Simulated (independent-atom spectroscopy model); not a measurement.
## Angle-resolved photoemission from 1.6 nm In on SrTiO₃

Model calculation of the angle-resolved photoelectron peak ratio of a uniform film on a substrate, with effective attenuation lengths from TPP-2M inelastic mean free paths (nominal band gaps) corrected for elastic scattering by the single-scattering albedo, Dirac-Hartree-Slater cross sections, magic-angle geometry in the dipole approximation. Angles are from the surface normal. Film In (6.54 g/cm³) on SrTiO₃ (5.12 g/cm³), photon energy 1253.6 eV, peaks In 3d5/2 (film) and O 1s (substrate).

Attenuation lengths: 1.67 nm for the film peak in the film, 1.52 nm for the substrate peak in the film and 1.25 nm in the substrate.

The ratio is R = R∞·[1 − exp(−d/(L_f cos θ))]/exp(−d/(L_s cos θ)), with L_f and L_s the first two lengths and R∞ = 4.152 the ratio of the bulk signals, which holds the third.

| emission angle (°) | film/substrate ratio |
| --- | --- |
| 0 | 7.31 |
| 10 | 7.50 |
| 20 | 8.11 |
| 30 | 9.34 |
| 40 | 11.7 |
| 45 | 13.6 |
| 50 | 16.5 |
| 55 | 21.0 |
